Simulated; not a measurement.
WC (zinc blende, F-43m) at seven volumes, the unnamed program at the PBEsol level (PAW), scaled uniformly. One row is withheld.

| V (Å³/atom) | P (GPa) |
|---|---|
| 11.517 | 31.94 |
| 11.896 | 19.62 |
| 12.276 | 9.06 |
| 12.656 | 0.01 |
| 13.035 | -7.77 |
| 13.415 | -14.43 |
| 13.795 | ? |

**Question.** Fit the shown pressures and predict the withheld one.

**Answer.** P = (3/2)B₀(x^(7/2) − x^(5/2))[1 + (3/4)(B′ − 4)(x − 1)] with x = (V₀/V)^(2/3). Least squares on the six rows gives V₀ = 12.656 Å³/atom, B₀ = 279 GPa, B′ = 4.09. At V = 13.795, x = 0.9442 and P = -20.16 GPa. The run itself gave -20.14 GPa.

The start of the workflow was typed in or built on a structure type; neither database checked (COD, Materials Project) lists it. It is not the phase usual at ambient conditions (space group No. 187). Symmetry was held in the PBEsol relaxation; of distortions, only those at the zone centre were tested. The run is not spin-polarised. Its formation energy is positive at this level, so the cell may be metastable or incomplete. Spin–orbit coupling is left out wherever it is not named.

Potentials: the earlier of the program's two PAW sets. The files were generated under PBE; for other functionals the program regenerates the frozen cores, and for LDA and PBEsol the local potential too.
